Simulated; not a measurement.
**Phonon spectrum of GaP**

Method: DFT PBE, scalar-relativistic, plane waves, PAW. Plane waves to 420 eV; Γ-centred k mesh 12×12×4; fixed occupations. No spin polarisation. Phonons by linear response, acoustic sum rule imposed.

Relaxed structure:
```
CELL_PARAMETERS angstrom
3.88173 0.00000 0.00000
-1.94086 3.36167 0.00000
0.00000 0.00000 6.39507
ATOMIC_POSITIONS crystal
Ga 0.66667 0.33333 0.49995
Ga 0.33333 0.66667 0.99995
P 0.66667 0.33333 0.87405
P 0.33333 0.66667 0.37405
```

It was relaxed at this level from a Materials Project cell. The q mesh is coarse, so values between its points are rough. 

Force constants from linear response on a 2×2×1 q mesh.

Task: Is the structure dynamically stable on this mesh?

Result: Yes, on this mesh: no mode is imaginary.

Task: Give the frequencies (cm⁻¹; i marks imaginary ones) at the irreducible q points, in fractions of the reciprocal vectors, the Γ row without the LO field.

Result:
```json
{"q": "0.000 0.000 0.000", "star": "1", "frequencies": "0 0 0 77 77 223 336 336 342 346 346 355"}
{"q": "0.000 -0.500 0.000", "star": "3", "frequencies": "78 100 113 128 202 213 324 330 338 342 364 367"}
```

Timing: the PBE phonon run behind this needed 19 min of wall time on one thread of AMD EPYC (Zen 3), with a peak memory of 1.5 GiB. The command was `dft run input.yaml --threads 1 --pin off --max-ram 2560MiB --backend cpu --events-out ev --progress --plain --runs-dir out`. The host was shared, and the program was a development build.
